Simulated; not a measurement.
## Computed energy against volume: MgO (rock salt)

MgO (rock salt), conventional cell a = b = c = 4.2141 Å, α = β = γ = 90.00°. The calculation uses the primitive cell of 2 atoms, to which meshes and values per cell refer.

The volume is varied about the relaxed value V₀ at fixed cell shape. Symmetry pins the atoms to their sites.

Calculation: PBEsol (plane waves to 420 eV, PAW, scalar-relativistic). k mesh 13×13×13 (Γ-centred), Fermi-Dirac smearing 0.05 eV. The energy includes the smearing's −TS. Compression counts positive. MgO was relaxed with its symmetry unable to fall. The relaxation of MgO began in P3_121 and ended in this group. ΔE is measured from the relaxed starting cell.

| V (Å³/atom) | ΔE (eV/atom) | P (GPa) |
|---|---|---|
| 7.858 | 0.1584 | 39.4 |
| 8.107 | 0.1044 | 30.3 |
| 8.357 | 0.0635 | 22.4 |
| 8.606 | 0.0340 | 15.6 |
| 8.856 | 0.0144 | 9.7 |
| 9.105 | 0.0035 | 4.5 |
| 9.355 | 0.0000 | 0.0 |
| 9.604 | 0.0032 | -3.9 |
| 9.854 | 0.0120 | -7.3 |
| 10.103 | 0.0257 | -10.3 |
| 10.353 | 0.0440 | -12.9 |
| 10.602 | 0.0659 | -15.2 |
| 10.851 | 0.0912 | -17.2 |

Read from the data:

- Pressure at the smallest volume: 39.4 GPa
- Energy cost of the largest compression: 158.4 meV/atom
- Energy cost of the largest expansion: 91.2 meV/atom
- Bulk modulus B₀ (third-order Birch-Murnaghan fit): 157 GPa
- Pressure derivative B₀′ (fit): 4.1
- Equilibrium volume of the fit: 9.36 Å³/atom
- Pressure for 5 % compression (fit): 9.0 GPa

The 13 points together took around 15 core-seconds (rough).

(A scan under strain: stresses follow from slopes of the energy per volume, elastic moduli from its curvatures.)
